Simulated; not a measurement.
Ta$_{2}$C as a free-standing sheet: computed properties

Ta2C:
```
CELL_PARAMETERS angstrom
      3.06979     0.00000     0.00000
     -1.53490     2.65852     0.00000
      0.00000     0.00000    31.00000
ATOMIC_POSITIONS crystal
  Ta 0.66667 0.33333 0.46086
  C  0.00000 0.00000 0.50000
  Ta 0.33333 0.66667 0.53914
```
The layer is periodic in x and y and isolated along z.

Method: plane-wave PAW r²SCAN+D4. Lattice and atoms are relaxed at this level; other levels are named.

**Structure**

- In-plane lattice: a = 3.070 Å
- Distance between the outermost nuclei: 2.43 Å

**Electronic structure**

* **Electronic character**: metallic
* **Work function**: 4.87 eV
* **Gap with spin–orbit coupling**: none

**Charges**

- Bader charges: Ta +1.03, C -2.06 e

Space group P-3m1 (1T M2X-type). The layer was typed in or built on a layer type; whether it exists free-standing was not checked. The cell was relaxed with r²SCAN+D4 under the symmetry of its start; its stability against distortions is not shown here. The workflow began spin-polarised and lost its moments. Scalar-relativistic: spin–orbit coupling is off unless named, which matters more the heavier the elements.

Potentials: the later of the program's two PAW sets.
